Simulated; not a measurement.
# Sensitivity of the gradients in K₂PtC₆N₆ to the input

This input was run with an electronic-structure code:

```yaml
crystal:
  lattice:
    - [7.392798872, 0.0, 0.0]
    - [-3.696399436, 6.4023516282, 0.0]
    - [0.0, 0.0, 6.6613]
  atoms:
    - { symbol: K, position: [0.3333333333, 0.6666666667, 0.5] }
    - { symbol: K, position: [0.6666666667, 0.3333333333, 0.5] }
    - { symbol: Pt, position: [0.0, 0.0, 0.0] }
    - { symbol: C, position: [0.2230062416, 0.2230062416, 0.1739738714] }
    - { symbol: C, position: [0.7769937584, 0.0, 0.1739738714] }
    - { symbol: C, position: [0.0, 0.7769937584, 0.1739738714] }
    - { symbol: C, position: [0.7769937584, 0.7769937584, 0.8260261286] }
    - { symbol: C, position: [0.0, 0.2230062416, 0.8260261286] }
    - { symbol: C, position: [0.2230062416, 0.0, 0.8260261286] }
    - { symbol: "N", position: [0.35132199, 0.35132199, 0.2750804217] }
    - { symbol: "N", position: [0.64867801, 0.0, 0.2750804217] }
    - { symbol: "N", position: [0.0, 0.64867801, 0.2750804217] }
    - { symbol: "N", position: [0.64867801, 0.64867801, 0.7249195783] }
    - { symbol: "N", position: [0.0, 0.35132199, 0.7249195783] }
    - { symbol: "N", position: [0.35132199, 0.0, 0.7249195783] }
kpoints:
  mp_grid: { grid: [5, 5, 5] }
scf:
  occupations: { method: fermi_dirac, width: 0.05 }
hamiltonian:
  xc: r2scan
  pseudopotentials: { kind: paw }
output:
  forces: true
  stress: true
  populations: true
  efg:
    quadrupole_moments_barn: { K: 0.0603, "N": 0.02044 }
    contact_densities: true
```

```sh
dft run input.yaml --threads 1 --pin off --max-ram 3072MiB --backend cpu --events-out ev --progress --plain --runs-dir out
```

It converged. Of its output the block on the nuclei alone is shown, without the SCF iterations, energies, forces and stress (one atom of each set):

```
--- PAW observables at the nuclei: V_zz in 10²¹ V/m², potentials from the cell's mean, atoms counted from 1 ---
  atom   1  K  V_zz =    +0.771536   η = 0.0000   by run symmetry: allowed   C_q = +1.1249 MHz
            electrostatic potential = -2061.341720 V   contact ρ = 34722.704786 e/Å³
  atom   3  Pt V_zz =    -0.354017   η = 0.0000   by run symmetry: allowed
            electrostatic potential = -16099.494274 V   contact ρ = 12079330.086408 e/Å³
  atom   4  C  V_zz =    -4.323388   η = 0.0673   by run symmetry: allowed
            electrostatic potential = -407.876389 V   contact ρ = 868.306351 e/Å³
  atom  10  N  V_zz =    -7.450845   η = 0.0048   by run symmetry: allowed   C_q = -3.6825 MHz
            electrostatic potential = -507.952621 V   contact ρ = 1414.902312 e/Å³
```

(1) Can these gradients be trusted, and how do they compare with a run on standard settings?

## Answers

(1) As results of these settings, within the limits told below. Against the standard input the change is `hamiltonian.xc`: pbe → r2scan. A site carries the number of its first atom; V_zz in 10²¹ V/m².

```csv
site,V_zz standard,η standard,V_zz here,η here
K,0.75,0.00,0.77,0.00
Pt,-0.48,0.00,-0.35,0.00
C,-3.97,0.08,-4.32,0.07
N,-7.23,0.00,-7.45,0.00
```

The largest change of V_zz is on C, from -3.97 to -4.32. In per cent, |V_zz| changes by +2 on K, +9 on C, +3 on N (all sites that start above 0.5). The cutoff that the program takes moves with it, from 420 to 500 eV. At these positions, which the reference run relaxed to, the changed run has forces up to 0.9 eV/Å, so its atoms aren't at their own equilibrium.

On the reference run: Spin–orbit coupling is left out, which by the program's warning shifts gradients at and beside heavy atoms such as Pt by some per cent, and by up to a factor of two. The database entry as given showed forces above 3 eV/Å or a pressure above 30 GPa, though relaxing it moves no atom far.

Time and hardware: of two timed runs behind this (inputs of 15 atoms), the shorter needed 72 s of wall time and the longer 98 s, on one thread of Arm Neoverse V1. The hosts were shared, so the times are rough. The program was a development build.
